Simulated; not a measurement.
ZnO:
```cif
data_O2Zn2
_chemical_formula_sum 'Zn2 O2'
_space_group_name_H-M_alt 'P63/mmc'
_space_group_IT_number 194
_space_group_name_Hall '-P 6c 2c'
_cell_length_a 3.23698
_cell_length_b 3.23698
_cell_length_c 6.04924
_cell_angle_alpha 90.000
_cell_angle_beta 90.000
_cell_angle_gamma 120.000
loop_
_atom_site_label
_atom_site_type_symbol
_atom_site_symmetry_multiplicity
_atom_site_Wyckoff_symbol
_atom_site_fract_x
_atom_site_fract_y
_atom_site_fract_z
_atom_site_occupancy
Zn1 Zn 2 b 0.00000 0.00000 0.25000 1
O1 O 2 c 0.33333 0.66667 0.25000 1
```

Relaxed at zero pressure with the unnamed program at the r²SCAN+D4 level (PAW).

Question: The volume is raised by 6 % and shape and atoms relax at that volume. What pressure results, and how do the axes share the change?

Answer: -1.2 GPa; a 0.2 %, b 0.2 %, c 5.5 %; the energy rises by 3 meV/atom.

Question: The gap sampled on the k-mesh is 1.07 eV before. And after?

Answer: 1.07 eV.

Question: Give the new structure.

Answer: 
Space group P6₃/mmc (No. 194); a = b = 3.244 Å, c = 6.385 Å, α = β = 90.00°, γ = 120.00°

| atom | site | symmetry | x | y | z |
|---|---|---|---|---|---|
| Zn | 2b | -6m2 | 0.0000 | 0.0000 | 0.2500 |
| O | 2c | -6m2 | 0.3333 | 0.6667 | 0.2500 |

The phase is kept; no other phase was compared at this pressure.

Space group P6_3/mmc. The workflow started from a Materials Project entry (that database holds measured and hypothetical structures alike); the Crystallography Open Database copy checked does not list it. It is not the phase usual at ambient conditions (space group No. 186). Symmetry was held in the r²SCAN+D4 relaxation; phonons show weakly imaginary modes.

Potentials: the later of the program's two PAW sets.
